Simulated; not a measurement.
# Sr₂SO: what changed settings do

The reference input for the program (plane-wave DFT with PAW):

```yaml
crystal:
  lattice:
    - [4.043237, 0.0, 0.0]
    - [0.0, 4.043237, 0.0]
    - [0.0, 0.0, 5.718]
  atoms:
    - { symbol: Sr, position: [0.0, 0.0, 0.0] }
    - { symbol: Sr, position: [0.5, 0.5, 0.5] }
    - { symbol: S, position: [0.0, 0.0, 0.5] }
    - { symbol: O, position: [0.5, 0.5, 0.0] }
basis:
  ecutwfc: 420
kpoints:
  mp_grid: { grid: [4, 4, 4] }
hamiltonian:
  xc: pbe
scf:
  occupations: { method: gaussian, width: 0.1 }
output:
  forces: true
  stress: true
  eigenvalues: true
```

Command:

```bash
dft run input.yaml --threads 1 --pin off --max-ram 1331MiB --backend cpu --events-out ev --progress --plain --runs-dir out
```

The run converges in 6 SCF iterations on 18 irreducible k-points: pressure -0.18 GPa, gap on the sampled k-points 2.21 eV.

Settings here are deliberately varied, not converged. Each trial's input is given as a difference from the reference's; energies are extrapolated to zero smearing where there is one, and pressure is positive in compression.

Trial 1:

```diff
 kpoints:
-  mp_grid: { grid: [4, 4, 4] }
+  mp_grid: { grid: [1, 4, 2] }
 hamiltonian:
+  hubbard: { sites: [{ species: S, l: p, u_eff: 7.9 }] }
```

The run converges in 11 SCF iterations on 6 irreducible k-points: pressure 1.02 GPa, gap on the sampled k-points 2.39 eV. It warns that the mesh lowers the symmetry. Under a U the state reached may not be the lowest.

Trial 2:

```diff
 basis:
+  ecutrho_ratio: 10
 hamiltonian:
-  xc: pbe
+  xc: pw92
 scf:
-  occupations: { method: gaussian, width: 0.1 }
+  occupations: { method: fermi_dirac, width: "100 K" }
+  n_extra_bands: 0
+  max_iter: 59
```

The program refuses the input:

```text
Error: inconsistent input (scf.n_extra_bands, scf.occupations.method): n_bands = 16 leaves no empty band above the 16 bands per channel that the deck's 32 electrons occupy, and the occupations search for the Fermi level (a smearing at a finite width, or tetrahedra): a level found among occupied bands alone can fill a metal as an insulator …
```

Next try, with these keys changed back:

```diff
 scf:
-  n_extra_bands: 0
```

The run converges in 6 SCF iterations on 18 irreducible k-points: pressure -4.75 GPa, gap on the sampled k-points 2.14 eV.

Trial 3:

```diff
 hamiltonian:
+  dispersion: d3bj
 scf:
-  occupations: { method: gaussian, width: 0.1 }
+  occupations: { method: gaussian }
+  n_extra_bands: 3
```

The run converges in 7 SCF iterations on 18 irreducible k-points: pressure -1.99 GPa, gap on the sampled k-points 2.21 eV.

Trial 4:

```diff
 crystal:
   atoms:
-    - { symbol: Sr, position: [0.0, 0.0, 0.0] }
+    - { symbol: Sr, position: [0.0, 0.0, 0.0], spin: 2.0 }
 kpoints:
-  mp_grid: { grid: [4, 4, 4] }
+  mp_grid: { kspacing: 0.93 }
 hamiltonian:
-  xc: pbe
+  xc: rpbe
+  dispersion: d3bj
 scf:
-  occupations: { method: gaussian, width: 0.1 }
+  occupations: { method: tetrahedron }
+  lower_state_search: "off"
+  max_iter: 80
+  convergence: { dr2_threshold: "1e-10 eV" }
 output:
+  populations: true
+magnetization:
+  spin_polarized: true
+  magnetic_field: 300
```

The run converges in 14 SCF iterations on 6 irreducible k-points: pressure -11.95 GPa, gap on the sampled k-points 2.19 eV, cell moment 0.00 μB (in the typed magnetic field). It warns that the printed bands weren't solved further after the SCF; that the starting moments were lost; that the state wasn't tested for a lower one; that forces and stress under tetrahedra may miss the energy's slope.

Trial 5:

```diff
 basis:
-  ecutwfc: 420
+  ecutwfc: 650
 scf:
+  n_extra_bands: 5
```

The run converges in 6 SCF iterations on 18 irreducible k-points: energy 1.60 meV per atom below the reference, pressure -0.18 GPa, gap on the sampled k-points 2.21 eV.

Trial 6:

```diff
 crystal:
   atoms:
-    - { symbol: Sr, position: [0.0, 0.0, 0.0] }
+    - { symbol: Sr, position: [0.0, 0.0, 0.0], spin: -1.0 }
 basis:
+  ecutrho_ratio: 1
 scf:
+  lower_state_search: "off"
+  max_iter: 66
 output:
+  populations: true
+magnetization:
+  spin_polarized: true
```

The run converges in 14 SCF iterations on 18 irreducible k-points: energy 115 meV per atom below the reference, pressure 0.94 GPa, gap on the sampled k-points 2.25 eV, cell moment 0.00 μB. It warns that the density cutoff lies under the recommended one; that the starting moments were lost.

Time and hardware: 7 of the runs behind this (inputs of 4 atoms) needed 4.5 to 21 s of wall time each (median 5.3 s), on one thread (processor not recorded). Of these: PBE+D3(BJ) single point, 4.5 s; PBE+U single point, 5.3 s; RPBE+D3(BJ) single point, 7 s; PBE single point (3 runs), 4.7 to 21 s each. The times give a sense of scale, and aren't a controlled comparison. The program was a development build.
